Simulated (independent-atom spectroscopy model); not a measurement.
## X-ray reflectivity of Au / InP

Calculated: specular X-ray reflectivity by Parratt recursion with Névot-Croce roughness and Henke factors; no beam divergence or background; θ is the grazing angle of incidence, not 2θ. Photon energy 6930.3 eV; layers from the top.

```
layer  density (g/cm³)  thickness (nm)  roughness of its top (nm)
   Au            16.58             6.9                       0.47
  InP             4.81       substrate                       0.16
```

(θ (°), log₁₀ R): (0.100, -0.02), (0.150, -0.03), (0.200, -0.04), (0.250, -0.05), (0.300, -0.07), (0.350, -0.10), (0.400, -0.13), (0.450, -0.18), (0.500, -0.23), (0.550, -0.31), (0.600, -0.41), (0.650, -0.55), (0.700, -0.72), (0.750, -0.95), (0.800, -1.25), (0.850, -1.64), (0.900, -2.16), (0.950, -2.70), (1.000, -2.57), (1.050, -2.28), (1.100, -2.12), (1.150, -2.05), (1.200, -2.05), (1.250, -2.10), (1.300, -2.19), (1.350, -2.33), (1.400, -2.53), (1.450, -2.79), (1.500, -3.16), (1.550, -3.75), (1.600, -4.80), (1.650, -4.03), (1.700, -3.52), (1.750, -3.27), (1.800, -3.14), (1.850, -3.07), (1.900, -3.07), (1.950, -3.11), (2.000, -3.19), (2.050, -3.31), (2.100, -3.48), (2.150, -3.72), (2.200, -4.06), (2.250, -4.56), (2.300, -5.23), (2.350, -4.84), (2.400, -4.38), (2.450, -4.12), (2.500, -3.97), (2.550, -3.89), (2.600, -3.86), (2.650, -3.88), (2.700, -3.93), (2.750, -4.02), (2.800, -4.15), (2.850, -4.32), (2.900, -4.53), (2.950, -4.77), (3.000, -4.98), (3.050, -5.02)

The reflectivity stays below one half from 0.55° on. Away from its ends the grid shows 3 minima deeper than 0.02 in log₁₀ R, and log₁₀ R is -5.0 at 3.05°.
